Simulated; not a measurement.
# ZnC, a known structure type with other elements, at an estimated volume

```yaml
crystal:
  lattice:
    - [2.82342, 0.00000, 0.00000]
    - [0.00000, 2.82342, 0.00000]
    - [0.00000, 0.00000, 2.82342]
  atoms:
    - { symbol: C, position: [0.00000, 0.00000, 0.00000] }
    - { symbol: Zn, position: [0.50000, 0.50000, 0.50000] }
```

The numbers come from plane-wave PAW DFT: PBE, no spin polarisation, 420 eV, 12×12×12 Γ-centred k points, fermi-dirac occupations (width 0.1 eV). Nothing was relaxed.

**Formation energy.** 1.94 eV an atom against the elements' usual phases (free molecules for gases, crystals otherwise, with no correction for O₂ or N₂), so at this geometry it isn't bound against them. Relaxing would lower it.
**At the Fermi level.** It is a metal, with about 0.81 states/eV a cell as the mean within 0.25 eV of the Fermi level, mostly C p (88 %).
**Stress.** The pressure is -8.4 GPa (compression positive), so with the atoms held at these fractions the cell would first shrink.
**Forces.** The forces vanish by the symmetry of the sites.

Origin: a known structure type with other elements, at an estimated volume, so it need not be a known compound.

The run behind this (2 atoms in its input) took 15 s (wall time) on one thread (processor not recorded). The program was a development build.
